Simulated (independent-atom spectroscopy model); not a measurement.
## ZnAu₂F₈: microprobe k-ratios

Material: ZnAu₂F₈, density 6.638 g/cm³ (from a DFT-relaxed cell). Simulated microprobe data: single-scattering Monte Carlo (8000 tracks, Dirac elastic cross sections, Joy-Luo stopping), k-ratios against notional pure-element standards, absorption on the way out, no fluorescence or Coster-Kronig feeding. H to Be give no line. Absorption of lines under 1 keV comes from tables that are poor there, so their k-ratios are uncertain by tens of per cent; lines near an edge of the matrix are ill-defined too.

Input settings:

```yaml
task: "epma"
elements: ["Zn", "Au", "F"]
counts: [1, 2, 8]
density: 6.638   # g/cm^3
beam_energy: 20.0   # keV
take_off_angle: 52.5   # deg
```

Beam 20 keV at normal incidence, take-off angle 52.5°.

```
 line  mass share (%)  k-ratio  k / mass fraction  escaping fraction  mean depth (nm)
Zn Kα            10.7    0.113               1.06               0.97              320
Au Mα            64.5    0.559               0.87               0.71              430
 F Kα            24.8    0.108               0.43               0.24              470
```

Run: 0.62 s of CPU time on 1 thread of Intel(R) Xeon(R) Processor @ 2.60GHz (shared host), peak memory 0.87 GiB. The time includes the standards where they had not yet been cached.
